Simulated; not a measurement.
LaBi: computed property card

LaBi:
```cif
data_BiLa
_chemical_formula_sum 'La1 Bi1'
_space_group_name_H-M_alt 'P 1'
_space_group_IT_number 1
_cell_length_a 4.70978
_cell_length_b 4.70978
_cell_length_c 4.70978
_cell_angle_alpha 60.000
_cell_angle_beta 60.000
_cell_angle_gamma 60.000
loop_
_space_group_symop_operation_xyz
  'x, y, z'
loop_
_atom_site_label
_atom_site_type_symbol
_atom_site_fract_x
_atom_site_fract_y
_atom_site_fract_z
_atom_site_occupancy
La1 La 0.50000 0.50000 0.50000 1
Bi1 Bi 0.00000 0.00000 0.00000 1
```

Space group Fm-3m (No. 225), rock salt; conventional cell a = 6.6606 Å, b = 6.6606 Å, c = 6.6606 Å, α = 90.00°, β = 90.00°, γ = 90.00°.

Method: the unnamed program at the PBE level (PAW). Geometry: relaxed at this level of theory. Other levels are named where they apply.

**Cell and energy**

- Volume per atom = 36.94 Å³
- Density = 7.82 g/cm³
- Formation energy from the elements (no fitted shifts) = -1065 meV/atom

**Electronic structure**

* **Electronic character**: metallic (no gap)
* **Density of states at the Fermi level**: 0.10 states/eV per atom (mean over ±0.08 eV)
* **Gap with spin–orbit coupling**: none (metallic)

**Mechanics**

- Bulk modulus (Birch–Murnaghan fit): 47.2 GPa
- Pressure derivative B′: 4.3
- Elastic constants (relaxed ions, GPa): C11 = 115, C12 = 13.6, C44 = 15.9
- Mechanical stability: stable (all eigenvalues of C positive)
- Hill bulk and shear moduli: 47.3 and 25.8 GPa
- Young's modulus: 65.5 GPa
- Poisson's ratio: 0.27
- Debye temperature from the elastic constants: 181 K

**Phonons**

* **Highest zone-centre frequency**: 103 cm⁻¹
* **Zone-centre stability**: no imaginary mode at Γ
* **Dynamical stability on the path**: stable (no imaginary branch)
* **Zero-point energy**: 15.5 meV/atom
* **Vibrational entropy at 300 K**: 49.6 J/(K·mol of atoms)

**Charges**

Bader charges: La +1.44, Bi -1.44 e

The workflow started from a Materials Project entry (that database holds measured and hypothetical structures alike); the Crystallography Open Database files this formula in space group No. 225, but the cells were not matched. Its standing as an ambient phase is unchecked. The cell was relaxed with PBE under the symmetry of its start. As this level gives no gap, shear constants depend on the k-mesh and smearing (Fermi–Dirac, 0.1 eV here). As this level gives no gap, phonon frequencies hold no LO–TO term and depend on the k-mesh and smearing (Fermi–Dirac, 0.1 eV here). The references are the lowest solids computed at this level, not always the standard phases. Spin–orbit coupling is left out wherever it is not named.

Potentials: the later of the program's two PAW sets.
